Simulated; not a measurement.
AcI₂ in the fluorite structure

Level of theory: DFT, PBE, scalar-relativistic, no spin polarisation; plane waves to 600 eV with PAW datasets, Γ-centred 8×8×8 mesh, 0.05 eV Gaussian smearing. The datasets are the program's generated set soft_2.

```
Ac I
1.0
     0.00000    4.01006    4.01006
     4.01006    0.00000    4.01006
     4.01006    4.01006    0.00000
Ac I
1 2
Direct
  0.00000 0.00000 0.00000
  0.25000 0.25000 0.25000
  0.75000 0.75000 0.75000
```

The start was a prototype's sites filled with these elements, not a measured cell.

Cell and atoms are those of this level's equilibrium.

The cell has space group Fm-3m (read at 0.01 Å). In it the stress is 0.04, 0.04, 0.04, 0.00, 0.00, 0.00 GPa and the largest force component 0.000 eV/Å. Each change below starts from this cell, without further relaxation. Stress is in GPa, positive in compression, in the order xx, yy, zz, yz, xz, xy; energies are counted from the cell above and are free energies with the smearing's entropy, which match forces and stress in a metal.

**Question.** What happens when atom 2 (I) is moved by 0.08 Å along x?

**Answer.** The energy changes by 8.8 meV per cell, and the force on it along the shift is -0.219 eV/Å (−F/u = 2.74 eV/Å²). Stress: 0.04, 0.08, 0.08, -0.43, 0.00, 0.00.
```tsv
atom	Fx (eV/Å)	Fy	Fz
Ac1	0.130	0.000	0.000
I2	-0.219	0.000	0.000
I3	0.089	0.000	0.000
```
In a harmonic crystal the energy would rise by −½F·u = ½ × 2.74 × 0.08² eV = 8.8 meV, which matches.

**Question.** What happens when atom 1 (Ac) is moved by 0.12 Å along x?

**Answer.** The energy changes by 22.9 meV per cell, and the force on it along the shift is -0.377 eV/Å (−F/u = 3.14 eV/Å²). Stress: 0.08, 0.19, 0.19, 0.00, 0.00, 0.00.
```
atom  Fx (eV/Å)     Fy     Fz
 Ac1     -0.377  0.000  0.000
  I2      0.188  0.000  0.000
  I3      0.188  0.000  0.000
```
In a harmonic crystal the energy would rise by −½F·u = ½ × 3.14 × 0.12² eV = 22.6 meV, which matches.

**Question.** What stress follows from an engineering strain of 2 % in yy, atoms carried along?

**Answer.** -0.48, -0.63, -0.48, 0.00, 0.00, 0.00 GPa; the energy changes by 4.7 meV per cell.
The change of the stress over the strain gives a clamped-atom stiffness of about 33 GPa for this component, a secant value that lies under the elastic constant in tension and over it in compression, by several per cent for each per cent of strain.
In a harmonic crystal the energy would rise by V(½Cε² − σ₀ε), with σ₀ the stress of the unstrained cell, = 4.7 meV, which matches.

**Question.** What stress follows from an engineering strain of 2 % in yz, atoms carried along?

**Answer.** 0.07, 0.05, 0.05, -0.27, 0.00, 0.00 GPa; the energy changes by 2.2 meV per cell.
| atom | Fx (eV/Å) | Fy | Fz |
| --- | --- | --- | --- |
| Ac1 | 0.000 | 0.000 | 0.000 |
| I2 | -0.086 | 0.000 | 0.000 |
| I3 | 0.086 | 0.000 | 0.000 |
The change of the stress over the strain gives a clamped-atom stiffness of about 13.6 GPa for this component.
In a harmonic crystal the energy would rise by V(½Cε² − σ₀ε), with σ₀ the stress of the unstrained cell, = 2.2 meV, which matches.

**Question.** All atoms and the cell are disturbed at random:
```xyz
3
Lattice="-0.0255 3.9574 3.9621 3.9743 -0.0203 3.9569 4.0084 3.9863 -0.0545" Properties=species:S:1:pos:R:3 pbc="T T T"
Ac    0.0161   -0.0207   -0.0172
I     2.0020    1.9695    1.9732
I     5.9390    5.9745    5.9084
```
Give the energy change, the stress and the forces.

**Answer.** 12.9 meV per cell; stress 0.49, 0.53, 0.53, -0.05, 0.47, -0.01 GPa.
```
atom  Fx (eV/Å)      Fy      Fz
 Ac1     -0.072   0.107   0.075
  I2      0.014   0.099  -0.046
  I3      0.058  -0.206  -0.030
```

**Question.** All atoms and the cell are disturbed at random:
```
CELL_PARAMETERS angstrom
-0.03917 4.04686 4.07934
3.94228 0.06515 3.97501
4.04795 4.04820 -0.04051
ATOMIC_POSITIONS crystal
Ac 0.96713 0.00559 0.01064
I 0.24775 0.27170 0.28930
I 0.78512 0.72271 0.70006
```
Give the energy change, the stress and the forces.

**Answer.** 406.9 meV per cell; stress 1.79, 0.92, 0.66, -2.51, -0.65, -0.71 GPa.
```
atom  Fx (eV/Å)      Fy      Fz
 Ac1     -0.410   0.012   0.171
  I2     -0.987  -0.243  -0.139
  I3      1.397   0.231  -0.032
```

No spin–orbit coupling, a notable omission for heavy elements. The cell is a metal with an odd number of electrons, and spin polarisation wasn't tried.

Time and hardware: 7 timed runs behind this (PBE single point; inputs of 3 atoms) took 13 to 94 s of wall time each (median 27 s), on 2 threads (processor not recorded). The program was a development build.
